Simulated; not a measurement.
# Profile along the Mg–Se line in MgSe (wurtzite)

MgSe (wurtzite)

```
CELL_PARAMETERS angstrom
      4.22009     0.00000     0.00000
     -2.11005     3.65471     0.00000
      0.00000     0.00000     6.78303
ATOMIC_POSITIONS crystal
  Mg 0.66667 0.33333 0.49761
  Mg 0.33333 0.66667 0.99761
  Se 0.66667 0.33333 0.87739
  Se 0.33333 0.66667 0.37739
```

Fields along a shortest Mg–Se line of a (1 -1 0 0) plane (2.58 Å), from Mg to Se, interpolated on the slice's grid (step about 0.2 Å). All values below come from PBEsol (plane waves to 420 eV, PAW, scalar-relativistic). k mesh 9×9×5. These are valence fields of a PAW run, semicore shells included where kept as valence: close to a nucleus they are smooth pseudo fields. MgSe was relaxed with its symmetry unable to fall. This structure of MgSe comes from the Materials Project and wasn't matched to a measured cell, so whether it has been observed is unchecked; the measured ambient cells at hand have space group No. 225.

| distance from Mg (Å) | valence electron density (e/Å³) | electron localisation function | density of the highest valence band (e/Å³) | density of the lowest conduction band (e/Å³) |
|---|---|---|---|---|
| 0.00 | 29.68 | x | 0.000 | 0.001 |
| 0.13 | 27.79 | x | 0.000 | 0.001 |
| 0.26 | 19.70 | x | 0.001 | 0.002 |
| 0.39 | 10.20 | x | 0.003 | 0.004 |
| 0.52 | 3.61 | 0.40 | 0.007 | 0.007 |
| 0.65 | 1.09 | 0.28 | 0.013 | 0.011 |
| 0.77 | 0.39 | 0.11 | 0.020 | 0.014 |
| 0.90 | 0.22 | 0.08 | 0.030 | 0.016 |
| 1.03 | 0.21 | 0.31 | 0.042 | 0.016 |
| 1.16 | 0.27 | 0.60 | 0.056 | 0.014 |
| 1.29 | 0.34 | 0.79 | 0.074 | 0.011 |
| 1.42 | 0.45 | 0.85 | 0.096 | 0.011 |
| 1.55 | 0.60 | 0.85 | 0.123 | 0.013 |
| 1.68 | 0.82 | 0.84 | 0.151 | 0.020 |
| 1.81 | 1.23 | 0.82 | 0.175 | 0.031 |
| 1.94 | 2.36 | 0.75 | 0.181 | 0.044 |
| 2.06 | 5.38 | 0.61 | 0.171 | 0.054 |
| 2.19 | 12.36 | x | 0.129 | 0.057 |
| 2.32 | 24.78 | x | 0.072 | 0.053 |
| 2.45 | 38.83 | x | 0.022 | 0.048 |
| 2.58 | 45.34 | x | 0.000 | 0.045 |

x: too close to a nucleus for the ELF to mean much. Band densities are of whole bands, smooth part only.

Density on the Mg–Se line (2.58 Å) at its density minimum, 1.0 Å from Mg: 0.20 e/Å³. ELF at that point: 0.2. ELF maximum in the middle third of the Mg–Se line: 0.85, 1.5 Å from Mg.
